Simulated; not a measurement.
Values for one crystal, relaxed and computed with PBE in a plane-wave PAW code; other levels are named.

```yaml
volume_per_atom: 32.91 Å³
band_gap: 0.05 eV (direct)
Pressure derivative B′: 4.4
Gap with spin–orbit coupling: 0.11 eV (the band order may be inverted)
Formation energy from the elements (no fitted shifts): -0.29 eV/atom
Bulk modulus (Birch–Murnaghan fit): 402 kbar
valence_band_maximum: at L
```

Task: Which compound is it?
A. CaO, rock salt
B. SnTe, rock salt
C. PbS, rock salt
D. BeSnN2, Pna2_1 (Sn on 4a, Be on 4a, N on 4a, N on 4a)

Result: B, SnTe, rock salt

Space group Fm-3m (rock salt). The PBE relaxation kept the symmetry of its start. The references are the lowest solids computed at this level, not always the standard phases. Scalar-relativistic: spin–orbit coupling is off unless named, which matters more the heavier the elements.

Potentials: the earlier of the program's two PAW sets.
